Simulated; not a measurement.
GaP:
```
GaP
1.0
    3.88173     0.00000     0.00000
   -1.94086     3.36168     0.00000
    0.00000     0.00000     6.39532
Ga P
2 2
Direct
  0.66667   0.33333   0.49996
  0.33333   0.66667   0.99996
  0.66667   0.33333   0.87404
  0.33333   0.66667   0.37404
```

Relaxed with PBE. Special points in fractions of this cell's reciprocal vectors: Γ (0.000, 0.000, 0.000); M (0.500, 0.000, 0.000); K (0.333, 0.333, 0.000); A (0.000, 0.000, 0.500); L (0.500, 0.000, 0.500); H (0.333, 0.333, 0.500).

**Question.** List the band energies nearest the valence-band maximum at these points for PBE (plane waves, PAW).

**Answer.** In eV from the valence-band maximum; about four levels below and three above (degenerate sets whole), none deeper than 8.9 eV; points with the same levels are listed once.

```
k                        below                          above
-  ---------------------------  -----------------------------
Γ  -1.19 -1.19 -0.17 0.00 0.00            1.29 1.60 3.67 3.67
M      -4.04 -2.64 -2.36 -1.16                 1.56 2.79 3.81
K      -4.50 -2.99 -2.99 -2.75                 2.32 4.83 4.83
A      -0.67 -0.67 -0.67 -0.67  2.04 2.04 4.42 4.42 4.42 4.42
L      -2.10 -2.10 -2.02 -2.02            1.68 1.68 3.08 3.08
H      -3.80 -3.80 -1.67 -1.67            2.44 2.44 4.84 4.84
```

Space group P6_3mc (wurtzite). The first step of the workflow began from a Materials Project structure, measured or hypothetical; the Crystallography Open Database copy checked does not list it. It is not the phase usual at ambient conditions (space group No. 216). Symmetry was held in the PBE relaxation; its stability against distortions is not shown here. Spin–orbit coupling is left out wherever it is not named.

Potentials: the later of the program's two PAW sets.
